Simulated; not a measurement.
**Barrier of one jump, Na in Al4C3**

All numbers below come from an electronic-structure code, DFT PBEsol, scalar-relativistic, plane waves, PAW. Run with 420 eV cutoff, 3×3×3 k-mesh, Gaussian smearing of 0.02 eV, no spin polarisation.

Host crystal, relaxed:

```cif
data_structure
_symmetry_space_group_name_H-M 'P 1'
_symmetry_Int_Tables_number 1
_cell_length_a 8.5475
_cell_length_b 8.5475
_cell_length_c 8.5475
_cell_angle_alpha 22.521
_cell_angle_beta 22.521
_cell_angle_gamma 22.521
_cell_volume 80.36
loop_
_atom_site_label
_atom_site_type_symbol
_atom_site_fract_x
_atom_site_fract_y
_atom_site_fract_z
_atom_site_occupancy
Al1 Al 0.12993 0.12993 0.12993 1
Al2 Al 0.87007 0.87007 0.87007 1
Al3 Al 0.29348 0.29348 0.29348 1
Al4 Al 0.70652 0.70652 0.70652 1
C1 C 0.21666 0.21666 0.21666 1
C2 C 0.78334 0.78334 0.78334 1
C3 C 0.00000 0.00000 0.00000 1
```

In a supercell of 28 host sites with charge +1, interstitial Na hops to an equivalent place, moving 3.34 Å between the relaxed ends. Climbing-image nudged elastic band at fixed cell with images 0 (start) to 6 (end), the path measured over all atoms, converged to 0.05 eV/Å; the order of the saddle wasn't checked, and the small cell leaves errors of about a tenth of an eV.

Supercell rows in host cell vectors: 2 0 -2; 2 -2 0; 1 -1 -1. Na was set at (0.500, 0.500, 0.500) of the host cell.


(1) How high is the barrier, and where does the atom pass?

## Answers

(1) 3.41 eV at image 3, where Na has 2 C at 1.97 Å, 2 Al at 2.14 Å.

Cost: 1 run of about 34 core-minutes, on Arm Neoverse V1 (shared hosts).